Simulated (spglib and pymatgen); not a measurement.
## EuPb3 in Pm-3m

Space group Pm-3m (No. 221); a = b = c = 4.9375 Å, α = β = γ = 90.00°

| atom | site | symmetry | x | y | z |
|---|---|---|---|---|---|
| Eu | 1a | m-3m | 0.0000 | 0.0000 | 0.0000 |
| Pb | 3c | 4/mm.m | 0.0000 | 0.5000 | 0.5000 |

Expand the sites to the full conventional cell.

4 atoms, in fractional coordinates:

```
atom       x       y       z
----  ------  ------  ------
Eu    0.0000  0.0000  0.0000
Pb    0.0000  0.5000  0.5000
Pb    0.5000  0.0000  0.5000
Pb    0.5000  0.5000  0.0000
```

Structure: Materials Project mp-20309, relaxed with DFT. Analysis: spglib and pymatgen, 0.01 Å.
